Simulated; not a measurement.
Si₃Sn as one 4-atom ordering (P-4m2) on the diamond lattice (r2SCAN geometry), in the program:

Space group P-4m2 (No. 115). a = 4.038 Å, b = 4.038 Å, c = 5.749 Å, α = 90.00°, β = 90.00°, γ = 90.00°
```json
{"atom": "Si", "site": "2g", "symmetry": "2mm.", "x": "0.5000", "y": "0.0000", "z": "0.7746"}
{"atom": "Si", "site": "1b", "symmetry": "-4m2", "x": "0.5000", "y": "0.5000", "z": "0.0000"}
{"atom": "Sn", "site": "1d", "symmetry": "-4m2", "x": "0.0000", "y": "0.0000", "z": "0.5000"}
```

G0W0@PBE with 152 empty bands, a screening cutoff of 80 eV and a 4×4×2 mesh (PAW, contour deformation) gives 0.529 eV over the mesh points, from a PBE gap of 0.231 eV; it sums over 165 bands with 145 plane waves in the screening and a wave cutoff of 420 eV. G0W0 values are finite-basis, finite-mesh values. The cell comes from a prototype generator: it can be a known phase or a hypothetical one. Spin polarisation is off.

(1) Estimate the gap with empty bands 647, screening cutoff 210 eV.

(2) Estimate the gap with mesh 6×6×4.

## Answers

(1) 0.640 eV (+0.111 eV), from a Kohn-Sham gap of 0.231 eV.

(2) 0.557 eV (+0.028 eV), from a Kohn-Sham gap of 0.227 eV.

No spin-orbit coupling is included; it can move band edges with weight on the heavy atoms by tenths of an eV.

Timing: 3 timed runs behind this (inputs of 4 atoms) took 31 s to 10 min of wall time each, on 2 threads of Intel Xeon at 2.7 GHz. Launch command: `dft run input.yaml --threads 2 --pin off --max-ram 3686MiB --backend cpu --events-out ev --progress --plain --runs-dir out`. The hosts were shared, so the times are rough. The program was a development build.
